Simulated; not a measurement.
Below is a relaxed structure of NbTlSbI. The cell was found from a structure generator's guess, not taken from experiment.

Method: DFT PBE, scalar-relativistic, plane waves, PAW. Cutoff 420 eV, Γ-centred mesh, Gaussian smearing, no spin polarisation.

```yaml
crystal:
  lattice:
    - [1.83161, 1.05748, 10.46887]
    - [-1.83161, 1.05748, 10.46887]
    - [0.00000, -2.11496, 10.46887]
  atoms:
    - { symbol: Nb, position: [0.07105, 0.07105, 0.07105] }
    - { symbol: Tl, position: [0.59191, 0.59191, 0.59191] }
    - { symbol: Sb, position: [0.34405, 0.34405, 0.34405] }
    - { symbol: I, position: [0.79823, 0.79823, 0.79823] }
```

The zero of energy is the elements' standard structures at the same level; no fitted shifts are applied.

(1) What space group does it have?

(2) What is its formation energy per atom?

(3) Is it a metal?

Answers

(1) R3m (No. 160). Conventional cell: a = 3.663 Å, c = 31.407 Å. Nb has 3 Sb at 2.84 Å and 3 I at 2.84 Å; Tl is surrounded by 3 Sb at 3.42 Å and 6 Tl at 3.66 Å; Sb is surrounded by 3 Nb at 2.84 Å and 3 Tl at 3.42 Å; around I lie 3 Nb at 2.84 Å.

(2) −0.03 eV/atom. The formation energy is too near zero to say whether this cell lies below the elements.

(3) Yes, bands cross the Fermi level on the 12×12×12 mesh.

The last run used a 12×12×12 mesh for its 4-atom cell and Gaussian smearing of 0.10 eV. For metals, differences of a few meV/atom aren't resolved. No dispersion correction is applied, so the spacing and binding between layers, chains or molecules are poorly described. These runs have no spin–orbit coupling, which can matter for I, Sb and Tl. The reference form of I is held partly by dispersion forces, which this level lacks. Symmetry constrained the relaxation, so the result can be a saddle point.

Wall-clock times with 4 atoms in the input, where recorded: PBE single point (2 runs), 8.5 to 46 s each; PBE cell relaxation (2 runs), 3.1 to 5.4 min each. They ran on one thread of Arm Neoverse V2. Launch command: `dft run input.yaml --threads 1 --pin off --max-ram 2560MiB --backend cpu --events-out ev --progress --plain --runs-dir out`. Each time covers all that its run computed. The hosts were shared, and the program was a development build.
